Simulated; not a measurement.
A starting guess for BaN:

```xyz
2
Lattice="0.0000 3.0585 3.0585 3.0585 0.0000 3.0585 3.0585 3.0585 0.0000" Properties=species:S:1:pos:R:3 pbc="T T T"
Ba     0.0000     0.0000     0.0000
N      4.5877     4.5877     4.5877
```

Problem. What pressure does DFT-PBE with PAW potentials find here?

Solution. -1.0 GPa.

Problem. Cell and atoms are relaxed under the start's symmetry. What changes?

Solution. The volume shrinks by 2.8 % and the energy changes by -3 meV/atom; space group F-43m. Structure at the end of this first relaxation, on a coarse k-mesh:
```xyz
2
Lattice="0.0000 3.0302 3.0302 3.0302 0.0000 3.0302 3.0302 3.0302 0.0000" Properties=species:S:1:pos:R:3 pbc="T T T"
Ba     0.0000     0.0000     0.0000
N      4.5453     4.5453     4.5453
```

The start of the workflow was typed in or built on a structure type; neither database checked (COD, Materials Project) lists it. Its standing as an ambient phase is unchecked. The PBE relaxation kept the symmetry of its start; whether a distortion lowers the energy is not shown. Its formation energy is positive at this level, so the cell may be metastable or incomplete. No magnetic moments were set; with an odd number of electrons per cell, a ferromagnetic state with moments on N may lie lower and have another volume. Spin–orbit coupling is left out wherever it is not named.

Potentials: the earlier of the program's two PAW sets.
